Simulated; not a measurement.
TlCl:
```cif
data_ClTl
_chemical_formula_sum 'Tl1 Cl1'
_space_group_name_H-M_alt 'Pm-3m'
_space_group_IT_number 221
_space_group_name_Hall '-P 4 2 3'
_cell_length_a 3.93134
_cell_length_b 3.93134
_cell_length_c 3.93134
_cell_angle_alpha 90.000
_cell_angle_beta 90.000
_cell_angle_gamma 90.000
loop_
_atom_site_label
_atom_site_type_symbol
_atom_site_symmetry_multiplicity
_atom_site_Wyckoff_symbol
_atom_site_fract_x
_atom_site_fract_y
_atom_site_fract_z
_atom_site_occupancy
Tl1 Tl 1 a 0.00000 0.00000 0.00000 1
Cl1 Cl 1 b 0.50000 0.50000 0.50000 1
```

Relaxed with r²SCAN+D4.

Task: Which orbitals make up the states near the band edges in plane-wave PAW r²SCAN+D4?

Result: Top 1 eV of the valence band: Cl 3p 80 %, Tl 6s 17 %. Bottom 1 eV of the conduction band: Tl 6p 83 %, Cl 3s 6 %, Cl 3p 6 %. Projections are on Löwdin-orthogonalised atomic valence shells; empty p or d shells of many metals are not among them.

Task: Tabulate the density of states.

Result: States/eV per cell of 2 atoms, in 0.25 eV bins, energy from the valence-band maximum.

```tsv
E (eV)	total	Cl 3p	Tl 6p	Tl 6s
-7.85	0.00	0.00	0.00	0.00
-7.60	0.00	0.00	0.00	0.00
-7.35	0.00	0.00	0.00	0.00
-7.10	0.00	0.00	0.00	0.00
-6.85	0.00	0.00	0.00	0.00
-6.60	0.00	0.00	0.00	0.00
-6.35	0.00	0.00	0.00	0.00
-6.10	0.00	0.00	0.00	0.00
-5.85	0.00	0.00	0.00	0.00
-5.60	0.00	0.00	0.00	0.00
-5.35	0.00	0.00	0.00	0.00
-5.10	0.04	0.01	0.00	0.03
-4.85	0.84	0.22	0.04	0.57
-4.60	2.42	0.48	0.17	1.69
-4.35	1.44	0.31	0.15	0.96
-4.10	0.94	0.21	0.12	0.60
-3.85	0.74	0.16	0.09	0.47
-3.60	0.57	0.12	0.07	0.38
-3.35	0.44	0.08	0.05	0.31
-3.10	0.25	0.05	0.03	0.18
-2.85	0.17	0.03	0.02	0.12
-2.60	0.16	0.06	0.02	0.08
-2.35	0.85	0.63	0.17	0.04
-2.10	1.95	1.56	0.33	0.05
-1.85	3.15	2.59	0.40	0.13
-1.60	3.03	2.51	0.25	0.24
-1.35	3.53	3.12	0.18	0.20
-1.10	4.96	4.49	0.13	0.30
-0.85	2.69	2.36	0.04	0.27
-0.60	1.66	1.25	0.03	0.37
-0.35	1.99	1.50	0.03	0.44
-0.10	0.16	0.11	0.00	0.05
0.15	0.00	0.00	0.00	0.00
0.40	0.00	0.00	0.00	0.00
0.65	0.00	0.00	0.00	0.00
0.90	0.00	0.00	0.00	0.00
1.15	0.00	0.00	0.00	0.00
1.40	0.00	0.00	0.00	0.00
1.65	0.00	0.00	0.00	0.00
1.90	0.00	0.00	0.00	0.00
2.15	0.00	0.00	0.00	0.00
2.40	0.00	0.00	0.00	0.00
2.65	0.00	0.00	0.00	0.00
2.90	0.07	0.00	0.06	0.00
3.15	0.18	0.01	0.14	0.00
3.40	0.44	0.03	0.37	0.01
3.65	0.75	0.06	0.62	0.01
3.90	1.08	0.10	0.88	0.02
4.15	1.80	0.21	1.44	0.03
4.40	2.36	0.28	1.86	0.04
4.65	1.69	0.19	1.34	0.04
4.90	1.25	0.14	1.01	0.03
5.15	1.19	0.14	0.96	0.03
5.40	1.24	0.14	1.01	0.03
5.65	1.18	0.11	0.97	0.03
5.90	1.06	0.09	0.89	0.02
6.15	1.08	0.08	0.91	0.03
6.40	1.05	0.07	0.90	0.03
6.65	1.04	0.06	0.90	0.03
6.90	1.11	0.06	0.96	0.03
7.15	1.98	0.08	1.75	0.03
7.40	1.98	0.06	1.79	0.02
```

The cell was relaxed with r²SCAN+D4 under the symmetry of its start; phonons on a q-mesh show weakly imaginary modes. Spin–orbit coupling is left out wherever it is not named.

Potentials: the later of the program's two PAW sets.
